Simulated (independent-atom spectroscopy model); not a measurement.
# Microprobe k-ratios of HoNi₅

Material: HoNi₅, density 9.356 g/cm³ (from a cell in the Crystallography Open Database). k-ratios are calculated against notional pure-element standards by Monte Carlo with 8000 tracks; absorption is included, secondary fluorescence is not, and H to Be give no line.

Input settings:

```yaml
task: "epma"
elements: ["Ho", "Ni"]
counts: [1, 5]
density: 9.356   # g/cm^3
beam_energy: 20.0   # keV
take_off_angle: 40   # deg
```

Beam 20 keV at normal incidence, take-off angle 40°.

```
 line  mass share (%)  k-ratio  k / mass fraction  escaping fraction  mean depth (nm)
Ho Lα            36.0    0.316               0.88               0.96              230
Ni Kα            64.0    0.678               1.06               0.97              230
```

Run: 0.53 s of CPU time on 1 thread of Intel(R) Xeon(R) Processor @ 2.60GHz (shared host), peak memory 0.87 GiB. The time includes the standards where they had not yet been cached.
